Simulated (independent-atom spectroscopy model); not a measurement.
X-ray reflectivity of InP / SiC

Simulated: specular X-ray reflectivity by Parratt recursion with Névot-Croce roughness and Henke factors; no beam divergence or background; θ is the grazing angle of incidence, not 2θ. Photon energy 17479.3 eV; layers from the top.

```tsv
layer	density (g/cm³)	thickness (nm)	roughness of its top (nm)
InP	4.43	38.8	0.95
SiC	3.21	substrate	0.29
```

(θ (°), log₁₀ R): (0.060, -0.01), (0.070, -0.01), (0.080, -0.02), (0.090, -0.02), (0.100, -0.02), (0.110, -0.03), (0.120, -0.05), (0.130, -0.13), (0.140, -0.84), (0.150, -0.83), (0.160, -1.15), (0.170, -1.56), (0.180, -1.44), (0.190, -1.56), (0.200, -1.94), (0.210, -2.08), (0.220, -1.95), (0.230, -2.04), (0.240, -2.36), (0.250, -2.58), (0.260, -2.45), (0.270, -2.41), (0.280, -2.61), (0.290, -2.96), (0.300, -2.98), (0.310, -2.82), (0.320, -2.85), (0.330, -3.11), (0.340, -3.44), (0.350, -3.34), (0.360, -3.18), (0.370, -3.24), (0.380, -3.54), (0.390, -3.88), (0.400, -3.70), (0.410, -3.53), (0.420, -3.61), (0.430, -3.94), (0.440, -4.32), (0.450, -4.07), (0.460, -3.87), (0.470, -3.94), (0.480, -4.30), (0.490, -4.78), (0.500, -4.44), (0.510, -4.20), (0.520, -4.26), (0.530, -4.63), (0.540, -5.29), (0.550, -4.84)

The reflectivity stays below one half from 0.14° on. Away from its ends the grid shows 9 minima deeper than 0.02 in log₁₀ R, and log₁₀ R is -4.8 at 0.55°.
